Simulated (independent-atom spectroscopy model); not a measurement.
Angle-resolved photoemission from 4.2 nm In₂O₃ on Si

Calculated: angle-resolved photoelectron peak ratio of a uniform film on a substrate, with effective attenuation lengths from TPP-2M inelastic mean free paths (nominal band gaps) corrected for elastic scattering by the single-scattering albedo, Dirac-Hartree-Slater cross sections, magic-angle geometry in the dipole approximation. Angles are from the surface normal. Film In₂O₃ (6.48 g/cm³) on Si (2.33 g/cm³), photon energy 1253.6 eV, peaks In 3d5/2 (film) and Si 2s (substrate).

Attenuation lengths: 1.30 nm for the film peak in the film, 1.68 nm for the substrate peak in the film and 2.33 nm in the substrate.

The ratio is R = R∞·[1 − exp(−d/(L_f cos θ))]/exp(−d/(L_s cos θ)), with L_f and L_s the first two lengths and R∞ = 4.737 the ratio of the bulk signals, which holds the third.

```csv
emission angle (°),film/substrate ratio
0,55.8
10,58.1
20,66.1
30,83.6
40,123
45,162
50,232
```
